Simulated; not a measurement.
# Single run: SbRh

input.yaml:

```yaml
crystal:
  lattice:
    - [0.0, 2.213432, 2.213432]
    - [2.213432, 0.0, 2.213432]
    - [2.213432, 2.213432, 0.0]
  atoms:
    - { symbol: Sb, position: [0.0, 0.0, 0.0] }
    - { symbol: Rh, position: [0.5, 0.5, 0.5] }
  symmetry: { tolerance: 0.0003 }
kpoints:
  mp_grid: { grid: [6, 6, 6], shift: [0, 0, 0] }
magnetization:
  spin_polarized: false
scf:
  occupations: { method: fermi_dirac, width: 0.0229 }
  max_iter: 80
hamiltonian:
  pseudopotentials: { kind: paw }
  xc: r2scan
basis:
  ecutwfc: 500
output:
  forces: true
  stress: true
  eigenvalues: true
```

The command:

```bash
dft run input.yaml --threads 1 --pin off --max-ram 2560MiB --backend cpu --events-out ev --progress --plain --runs-dir out
```

Origin of the cell: a known structure type with other elements, at an estimated volume, so it need not be a known compound.

Output (shortened):

```
SCF iter   1: F=—  HF=-12904.102461 eV  Δρ=9.33e-3  dr2=6.26e-3  dr2_τ=2.06e-1
SCF iter   2: F=—  HF=-12904.213229 eV  Δρ=5.82e-3  dr2=3.33e-3  dr2_τ=1.51e-4  defer=4
SCF iter   3: F=—  HF=-12904.210884 eV  Δρ=2.68e-3  dr2=8.80e-4  dr2_τ=9.01e-5  defer=4
SCF iter   4: F=—  HF=-12904.211622 eV  Δρ=7.70e-4  dr2=8.73e-5  dr2_τ=5.83e-6  defer=4
SCF iter   5: F=—  HF=-12904.211694 eV  Δρ=2.68e-4  dr2=1.35e-5  dr2_τ=5.61e-7  defer=4
SCF iter   6: F=—  HF=-12904.211697 eV  Δρ=1.33e-4  dr2=3.54e-6  dr2_τ=9.67e-8  defer=4
SCF iter   7: F=—  HF=-12904.211697 eV  Δρ=2.69e-5  dr2=1.21e-7  dr2_τ=9.23e-9  defer=4
SCF iter   8: F=-12904.211697 eV  HF=-12904.211697 eV  Δρ=3.74e-6  dr2=1.13e-9  dr2_τ=4.50e-10
SCF 1 converged in 8 iterations: F = -12904.211697 eV  dr2 = 1.13e-9
SCF converged after 8 iterations
Free energy (F): -12904.211697 eV
Harris-Foulkes:  -12904.211697 eV  (|F-HF|=3.75e-10)
Internal energy: -12904.205870 eV  (E = F + TS)
E sigma→0 (E₀):  -12904.208783 eV
Entropy (-TS):   -0.005827 eV (-2.913 meV/atom)
[… 16 lines left out …]
  Σ components = -12904.211697   (vs F -12904.211697, Δ=0.00e0)
--- Forces (eV/Å), atoms counted from 1 ---
  atom   1  Sb    -0.000000     0.000000    -0.000000
  atom   2  Rh     0.000000    -0.000000    -0.000000
  max |Σ_I F_I| component: 0.0 eV/Å
--- Stress (GPa, compression-positive) ---
      336.108844       0.000000       0.000000
        0.000000     336.108844      -0.000000
        0.000000      -0.000000     336.108844
  P = ⅓ Tr σ = 336.1088 GPa (3361.088 kbar)
```

**Question.** What went wrong?

**Answer.** It holds a lattice far too small: `crystal.lattice` scaled. The run converged. Its numbers aren't properties of the system.

The run took 1.6 s on 1 thread of Arm Neoverse V2 (shared host), peak memory 0.33 GiB, from the program's own first density.
